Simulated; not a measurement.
**Data sheet: B$_{6}$P (DFT)**

B6P:
```cif
data_B12P2
_chemical_formula_sum 'B12 P2'
_space_group_name_H-M_alt 'P 1'
_space_group_IT_number 1
_cell_length_a 5.24078
_cell_length_b 5.24078
_cell_length_c 5.24078
_cell_angle_alpha 69.573
_cell_angle_beta 69.573
_cell_angle_gamma 69.573
loop_
_space_group_symop_operation_xyz
  'x, y, z'
loop_
_atom_site_label
_atom_site_type_symbol
_atom_site_fract_x
_atom_site_fract_y
_atom_site_fract_z
_atom_site_occupancy
B1 B 0.18390 0.71752 0.18390 1
B2 B 0.81610 0.28248 0.81610 1
B3 B 0.18390 0.18390 0.71752 1
B4 B 0.81610 0.81610 0.28248 1
B5 B 0.71752 0.18390 0.18390 1
B6 B 0.28248 0.81610 0.81610 1
B7 B 0.01279 0.32656 0.01279 1
B8 B 0.98721 0.67344 0.98721 1
B9 B 0.01279 0.01279 0.32656 1
B10 B 0.98721 0.98721 0.67344 1
B11 B 0.32656 0.01279 0.01279 1
B12 B 0.67344 0.98721 0.98721 1
P1 P 0.40513 0.40513 0.40513 1
P2 P 0.59487 0.59487 0.59487 1
```

Space group R-3m (No. 166); conventional cell a = b = 5.980 Å, c = 11.828 Å, α = β = 90.00°, γ = 120.00°.

Method: DFT-r²SCAN with PAW potentials. Structure relaxed to zero pressure with the same functional. Other levels are named where they apply.

Cell and energy:

* **Volume per atom**: 8.72 Å³
* **Density**: 2.61 g/cm³
* **Formation energy from the elements (no fitted shifts)**: -0.33 eV/atom

Electronic structure:

Band gap: 2.67 eV (indirect)
Valence-band maximum: at T
Conduction-band minimum: at L (3 equivalent valleys)
Smallest direct gap on the standard path: 2.74 eV
Electron effective mass: 0.18, 0.52, 1.0 mₑ (principal values)
Hole effective mass: 0.32, 1.0, 1.0 mₑ (principal values)
HSE06 gap on the r²SCAN cell: 3.22 eV

Mechanics:

- Bulk modulus (Birch–Murnaghan fit) = 2060 kbar
- Pressure derivative B′ = 3.7

Charges:

- Bader charges = B +0.13, P -0.79 e

The first step of the workflow began from a Materials Project structure, measured or hypothetical; the Crystallography Open Database copy checked does not list it. Its standing as an ambient phase is unchecked. The r²SCAN relaxation kept the symmetry of its start; its stability against distortions is not shown here. The references are the lowest solids computed at this level, not always the standard phases.

Potentials: the later of the program's two PAW sets.
